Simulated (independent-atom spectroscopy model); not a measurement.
Peak areas are calculated for a homogeneous solid (computed cross sections, dipole angular factors, TPP-2M paths, tabulated binding energies of the elements, no chemical shifts). The TPP-2M gap parameter is set to 0, which shortens the paths if the solid is an insulator. At this photon energy non-dipole terms are ignored and TPP-2M is extrapolated. Listed are full shells bound by more than 14 eV, with kinetic energy above 150 eV and area above 1 % of the strongest (a doublet is listed only if both partners pass the cuts on binding and kinetic energy, and then whole if its stronger partner passes 1 %); Auger lines and the 2s levels of N, O and F are left out, and shallow levels are bands in real solids. Conditions: photon energy 2984.3 eV, 60° between source and analyser; density 6.109 g/cm³.

Q: Every element of the compound shows at least one peak. Which elements are present, and in what ratio?

```csv
binding energy (eV),relative intensity
21.6,6.4
23.5,5.1
32.6,1.6
32.7,3.5
42.2,1.8
58.7,1.7
69.7,1.8
117.8,2.2
226.4,28.6
237.9,20.5
400.9,22.0
453.8,8.4
460.2,4.4
463.4,10.6
532.0,33.7
560.9,10.7
563.4,8.5
1559.0,22.2
1735.0,100.0
1793.0,68.5
2194.0,36.0
2469.0,11.5
2708.0,5.5
```

In this model the signal per atom, relative to the largest, is 1.00 for the peak at 1735.0, 0.107 for the peak at 560.9, 0.222 for the peak at 1559.0, 0.0561 for the peak at 532.0.

A: TaTiAlO₆. Assignments: 21.6 Ta 4f7/2, 23.5 Ta 4f5/2, 32.6 Ti 3p, 32.7 Ta 5p3/2, 42.2 Ta 5p1/2, 58.7 Ti 3s, 69.7 Ta 5s, 117.8 Al 2s, 226.4 Ta 4d5/2, 237.9 Ta 4d3/2, 400.9 Ta 4p3/2, 453.8 Ti 2p3/2, 460.2 Ti 2p1/2, 463.4 Ta 4p1/2, 532.0 O 1s, 560.9 Ti 2s, 563.4 Ta 4s, 1559.0 Al 1s, 1735.0 Ta 3d5/2, 1793.0 Ta 3d3/2, 2194.0 Ta 3p3/2, 2469.0 Ta 3p1/2, 2708.0 Ta 3s. Intensity over signal per atom gives Ta 100.0/1.00 ≈ 100, Ti 10.7/0.107 ≈ 100, Al 22.2/0.222 ≈ 100, O 33.7/0.0561 ≈ 600, in the ratio 1 : 1 : 1 : 6.
